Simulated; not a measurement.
KI (rock salt, Fm-3m) at seven volumes, DFT-PBE with PAW potentials, scaled uniformly. One row is withheld.

```tsv
V (Å³/atom)	P (GPa)	gap on the k-mesh (eV)
42.145	1.25	4.08
43.534	?	?
44.924	0.35	3.92
46.313	0.00	3.86
47.703	-0.29	3.79
49.092	-0.54	3.73
50.481	-0.74	3.68
```

Question: Fit the shown pressures and predict the withheld one.

Answer: P = (3/2)B₀(x^(7/2) − x^(5/2))[1 + (3/4)(B′ − 4)(x − 1)] with x = (V₀/V)^(2/3). Least squares on the six rows gives V₀ = 46.318 Å³/atom, B₀ = 10.6 GPa, B′ = 4.75. At V = 43.534, x = 1.0422 and P = 0.76 GPa. The run itself gave 0.76 GPa.

Question: Do the same for the gap.

Answer: A parabola in y = ln(V/V₀) gives E_g = 3.85 + (-2.2)y + (2)y² eV; at y = -0.0620 that is 4.00 eV. The run gave 4.00 eV.

The cell was relaxed with PBE under the symmetry of its start. Spin–orbit coupling is left out wherever it is not named.

Potentials: the later of the program's two PAW sets.
